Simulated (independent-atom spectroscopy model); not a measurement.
**Ion backscattering of HfPd₅**

Material: HfPd₅, density 12.633 g/cm³ (from a DFT-relaxed cell). Simulated ion backscattering from a thin film (Rutherford cross sections with L'Ecuyer screening, mean atomic weights, no energy loss or resonances); ideal resolution, and atoms about as light as the ion give no peak.

Conditions: 0.2 MeV ¹H ions, scattering angle 120°.

```tsv
energy (keV)	assignment	relative intensity	kinematic factor	cross section (b/sr)
194.4	Pd	100.0	0.9720	117
196.6	Hf	47.3	0.9832	277
```

Q: How do the shares of the listed intensity compare with the atomic fractions?

A: Pd: 67.9 % of the intensity, 83.3 % of the atoms; Hf: 32.1 % of the intensity, 16.7 % of the atoms. The Rutherford cross section grows roughly as Z².
